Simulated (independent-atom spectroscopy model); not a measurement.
# Microprobe k-ratios of B₂Ru

Material: B₂Ru, density 7.569 g/cm³ (from a cell in the Crystallography Open Database). k-ratios are calculated against notional pure-element standards by Monte Carlo with 8000 tracks; absorption is included, secondary fluorescence is not, and H to Be give no line. Absorption of lines under 1 keV comes from tables that are poor there, so their k-ratios are uncertain by tens of per cent; lines near an edge of the matrix are ill-defined too.

Input settings:

```yaml
task: "epma"
elements: ["B", "Ru"]
counts: [2, 1]
density: 7.569   # g/cm^3
beam_energy: 20.0   # keV
take_off_angle: 52.5   # deg
```

Beam 20 keV at normal incidence, take-off angle 52.5°.

| line | mass share (%) | k-ratio | k / mass fraction | escaping fraction | mean depth (nm) |
| --- | --- | --- | --- | --- | --- |
| B Kα | 17.6 | 0.280 | 1.59 | 0.26 | 410 |
| Ru Lα | 82.4 | 0.795 | 0.97 | 0.84 | 360 |

Run: 0.84 s of CPU time on 1 thread of Intel(R) Xeon(R) Processor @ 2.60GHz (shared host), peak memory 0.87 GiB. The time includes the standards where they had not yet been cached.
